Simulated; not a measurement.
Phonons of RuP2 (space group Pnnm) at Γ, X = (0.5, 0.0, 0.0), Y = (0.0, 0.5, 0.0), S = (0.5, 0.5, 0.0).

RuP₂ (space group Pnnm)

```
RuP2
1.0
    5.07684     0.00000     0.00000
    0.00000     5.83876     0.00000
    0.00000     0.00000     2.85013
P Ru
4 2
Cartesian
  1.71227   5.09063   1.42507
  3.36457   0.74812   1.42507
  4.25069   3.66750   0.00000
  0.82615   2.17126   0.00000
  2.53842   2.91938   1.42507
  0.00000   0.00000   0.00000
```

Method: LDA (plane waves to 420 eV, PAW, scalar-relativistic). Harmonic phonons by density-functional perturbation theory on a 8×6×12 k mesh, in cm⁻¹; i marks imaginary ones, q is in fractions of the reciprocal vectors of the cell shown, and the three acoustic modes at Γ are left out. The non-analytic (LO-TO) term is not included, so polar modes at Γ have their transverse values. RuP2 is run without spin polarisation. RuP2 was relaxed with its symmetry unable to fall.

| q | wavenumbers (cm⁻¹) |
|---|---|
| Γ | 194, 212, 228, 234, 263, 274, 278, 285, 296, 377, 387, 428, 446, 482, 516 |
| X = (0.5, 0.0, 0.0) | 153 (×2), 156 (×2), 211 (×2), 248 (×2), 276 (×2), 279 (×2), 407 (×2), 463 (×2), 479 (×2) |
| Y = (0.0, 0.5, 0.0) | 113 (×2), 139 (×2), 203 (×2), 249 (×2), 285 (×2), 286 (×2), 408 (×2), 454 (×2), 489 (×2) |
| S = (0.5, 0.5, 0.0) | 156 (×2), 157 (×2), 247 (×2), 252 (×2), 256 (×2), 271 (×2), 403 (×2), 461 (×2), 473 (×2) |

The structure shows no imaginary mode at these points (lowest 113 cm⁻¹ at Y = (0.0, 0.5, 0.0)); other wave vectors were not tested.

Highest mode: 516 cm⁻¹ at Γ.
